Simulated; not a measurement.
# A decomposition energy, worked out: Al4Cu

Computed with DFT PBE, scalar-relativistic, plane waves, PAW. All cells share a 420 eV cutoff and Γ-centred k meshes spaced at most about 0.3 Å⁻¹ (about 0.25 or finer for metals, 2π included). No spin polarisation.

Formation energies are uncorrected and refer to the elements' standard structures at the same level.

Temperature and zero-point effects are left out.

A trial structure of Al4Cu (reached from: Al and Cu ordered on hcp sites; relaxed: space group P-6m2 (No. 187), a = 2.824 Å, c = 22.431 Å) has a formation energy of -0.016 eV/atom. At its composition the lowest mixture among the elements and 6 reference phases computed alike (others may be missing) consists of these:

| phase | source | ΔE_f (eV/atom) |
| --- | --- | --- |
| Al (solid) | element | 0.000 |
| Al2Cu (Fm-3m) | Materials Project | -0.185 |

Task: Write the balanced decomposition and find its energy per atom, per formula unit and per mole of formula units.

Result: Balancing Al and Cu gives Al4Cu → 2 Al + Al2Cu. The left side holds 5 atoms, and the products take 2/5 (Al) and 3/5 (Al2Cu) of them. The mixture therefore lies at 2/5 × (0.000) + 3/5 × (-0.185) = -0.111 eV/atom. The reaction energy is -0.111 − (-0.016) = -0.095 eV/atom. Times 5 atoms that is -0.475 eV per Al4Cu, and times 96.485 it is -46 kJ per mole of Al4Cu. Decomposition is downhill, so the trial structure is unstable against this mixture.
